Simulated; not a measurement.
**Two inputs for MoS2 with an S vacancy**

Cell: a supercell of MoS2 (space group P6_3/mmc) built from a structure deposited in the COD, with all atoms left at the host's positions.

Space group P3m1 (No. 156); a = 9.5070, c = 12.3240 Å, γ = 120.00°.

| site | Wyckoff | site symmetry | x | y | z |
| --- | --- | --- | --- | --- | --- |
| Mo1 | 1a | 3m. | 0.0000 | 0.0000 | 0.2500 |
| Mo2 | 6e | 1 | 0.0000 | 0.3333 | 0.2500 |
| Mo6 | 1b | 3m. | 0.3333 | 0.6667 | 0.2500 |
| Mo8 | 1c | 3m. | 0.6667 | 0.3333 | 0.2500 |
| Mo10 | 3d | .m. | 0.1111 | 0.8889 | 0.7500 |
| Mo12 | 3d | .m. | 0.1111 | 0.5556 | 0.7500 |
| Mo14 | 3d | .m. | 0.4444 | 0.2222 | 0.7500 |
| S19 | 6e | 1 | 0.0000 | 0.3333 | 0.6230 |
| S23 | 1b | 3m. | 0.3333 | 0.6667 | 0.6230 |
| S25 | 1c | 3m. | 0.6667 | 0.3333 | 0.6230 |
| S27 | 3d | .m. | 0.1111 | 0.8889 | 0.1230 |
| S29 | 3d | .m. | 0.1111 | 0.5556 | 0.1230 |
| S31 | 3d | .m. | 0.4444 | 0.2222 | 0.1230 |
| S36 | 1a | 3m. | 0.0000 | 0.0000 | 0.8770 |
| S37 | 6e | 1 | 0.0000 | 0.3333 | 0.8770 |
| S41 | 1b | 3m. | 0.3333 | 0.6667 | 0.8770 |
| S43 | 1c | 3m. | 0.6667 | 0.3333 | 0.8770 |
| S45 | 3d | .m. | 0.1111 | 0.8889 | 0.3770 |
| S47 | 3d | .m. | 0.1111 | 0.5556 | 0.3770 |
| S49 | 3d | .m. | 0.4444 | 0.2222 | 0.3770 |

One atom of each set is listed.

Reference run. The numbers come from a DFT calculation (PBE, plane waves and PAW, scalar-relativistic, 420 eV cutoff, Γ-centred 3×3×2 k-points, Fermi–Dirac smearing 0.01 eV, cell charge +2).

(1) The input is changed as follows: `hamiltonian.hubbard`: not typed → {sites: [{species: Mo, l: d, u_eff: 8.0}], double_counting: amf}. What happens to V_zz (10²¹ V/m²) and η?

Results:

(1) 

| site | V_zz reference | η reference | V_zz changed | η changed |
| --- | --- | --- | --- | --- |
| Mo1 | -6.58 | 0.00 | -23.5 | 0.00 |
| Mo2 | -6.60 | 0.01 | -23.4 | 0.01 |
| Mo6 | -6.50 | 0.00 | -23.2 | 0.00 |
| Mo8 | -6.47 | 0.00 | -23.3 | 0.00 |
| Mo10 | -10.52 | 0.47 | -24.8 | 0.09 |
| Mo12 | -6.11 | 0.11 | -24.3 | 0.57 |
| Mo14 | -7.49 | 0.08 | -23.5 | 0.15 |
| S19 | -3.89 | 0.54 | -6.45 | 0.18 |
| S23 | -4.39 | 0.00 | -6.03 | 0.00 |
| S36 | -3.46 | 0.00 | -5.32 | 0.00 |
| S37 | -5.07 | 0.54 | -6.50 | 0.52 |
| S45 | -5.12 | 0.01 | -5.96 | 0.04 |

The largest change of V_zz is on Mo12, from -6.11 to -24.3. Where |V_zz| stays above 0.1 and the axes keep their order, η moves most on S19, from 0.54 to 0.18. On Mo10, Mo12 V_xx and V_yy change places (or their axes turn by over 50°), so the two values of η hide a larger change. The table leaves out 8 of the 20 sites, with |V_zz| up to 6.06; their tensors move by 1.51 at most along any direction. The statements above cover all sites. Its pressure is 5 GPa, against 1 GPa in the reference run. The changed run opens a gap. SCF iterations: 17 and 28.

On the reference run: The run isn't spin-polarised, and a state with spin may lie lower. The defect repeats with the cell of 53 atoms, so it feels its images: sites between two images don't show the values beside a lone defect, and zeros or small values of η there can come from the images' arrangement. Mo and S carry a gradient in the pure host already, so the values there aren't the defect's effect alone. A uniform background compensates the cell's charge. The defect cell has no gap above 0.1 eV on its mesh, so the values can hang on the smearing and the k-mesh. Without spin–orbit coupling (the program notes it for Mo) the gradients can shift by some per cent, and by up to a factor of two, as the program warns. The neighbours have not yet relaxed around the defect (largest force 0.90 eV/Å), so a real crystal will differ.

Time and hardware: of two timed runs behind this (inputs of 53 atoms), the shorter needed 40 s of wall time and the longer 51 s, on 4 threads of AMD EPYC 9B45 (Zen 5). Launch command: `dft run input.yaml --threads 4 --pin off --max-ram 8192MiB --backend cpu --events-out ev --progress --plain --runs-dir out`. The machines were shared, so the times are rough. The program was a development build.
